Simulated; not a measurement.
**ScF$_{3}$: from a starting cell to a relaxed one**

The start is a relaxed ScF3 cell with every coordinate shifted by Gaussian noise of σ = 0.2 Å. The cell and all atomic positions are relaxed at zero pressure with PBEsol (plane waves to 420 eV, PAW, scalar-relativistic). First-step values are on the input's coarse k-mesh.

Input (later rounds restart from its end on a renewed k-mesh):
Input:
```yaml
crystal:
  lattice:
    - [4.0203254797, 0, 0]
    - [0, 4.0203254797, 0]
    - [0, 0, 4.0203254797]
  atoms:
    - { symbol: Sc, position: [0.0402668632, 0.0865638029, -0.0619592441] }
    - { symbol: F, position: [0.4783443258, 0.0102252661, -0.0369142355] }
    - { symbol: F, position: [-0.0452199324, 0.5609479425, 0.0528013804] }
    - { symbol: F, position: [0.0644125603, 0.0406093791, 0.515849799] }
basis: { ecutwfc: 420, ecutrho_ratio: 4, xc_grid: 2, fft_grid_basis: typed }
kpoints: { mp_grid: { grid: [6, 6, 6] } }
hamiltonian:
  xc: pbesol
  dispersion: none
  pseudopotentials: { kind: paw }
scf: { occupations: { method: fermi_dirac, width: 0.05 } }
relax: { f_tol: 0.01, max_steps: 100, cell: { stress_tol: 0.02 } }
output: { forces: true, stress: true }
```

Question: By how much does the energy per atom fall from start to end?

Answer: 0.28 eV/atom.

Question: Is the parent structure recovered?

Answer: It returns to the parent structure, Pm-3m (No. 221).

Question: How do the shortest distances between atoms change?

Answer: The closest pairs of elements (up to four, under 3.6 Å), start → end: F–Sc 1.71 → 2.01 Å; F–F 2.45 → 2.84 Å.

Final values are on a 8×8×8 k-mesh of the relaxed cell. No spin polarisation in the result.
